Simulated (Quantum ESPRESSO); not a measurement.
Li$_{2}$SnF$_{6}$, space group P-31m (No. 162):

```yaml
crystal:
  lattice:
    - [4.90951, 0.00000, 0.00000]
    - [-2.45475, 4.25176, 0.00000]
    - [0.00000, 0.00000, 4.53804]
  atoms:
    - { symbol: Li, position: [0.66667, 0.33333, 0.50000] }
    - { symbol: Li, position: [0.33333, 0.66667, 0.50000] }
    - { symbol: Sn, position: [0.00000, 0.00000, 0.00000] }
    - { symbol: F, position: [0.32846, 0.32846, 0.24624] }
    - { symbol: F, position: [0.67154, 0.67154, 0.75376] }
    - { symbol: F, position: [0.67154, 0.00000, 0.24624] }
    - { symbol: F, position: [0.32846, 0.00000, 0.75376] }
    - { symbol: F, position: [0.00000, 0.67154, 0.24624] }
    - { symbol: F, position: [0.00000, 0.32846, 0.75376] }
```
The cell was made here from a computed Materials Project entry: F4 and its equivalents moved by 0.04 Å along (-0.04, -0.07, -1.00), space group kept. The parent is Li2SnF6 in P-31m; whether this form has been observed was not checked. Stability against distortions was not tested.

```json
[
 {"site": "Li", "Wyckoff letter": "d", "site symmetry": "32"},
 {"site": "Sn", "Wyckoff letter": "a", "site symmetry": "-3m"},
 {"site": "F", "Wyckoff letter": "k", "site symmetry": "m"}
]
```

Cores are frozen. Against all-electron runs on small test molecules, this scheme's |Vzz| missed by −6 to +4 % (−29 % in KF) on F.

Q: Where does symmetry force the field gradient to vanish or to be axial, and what does PBE PAW (JTH datasets; density from pw.x of a modified build of Quantum ESPRESSO, gradients reconstructed from it by a script) give?

A: 
```tsv
site	by symmetry	Vzz (a.u.)	η_Q
Li	axial, η = 0 (an axis of order 3 or more)	under 0.02	–
Sn	axial, η = 0 (an axis of order 3 or more)	under 0.02	–
F	η is free	1.262	0.19
```
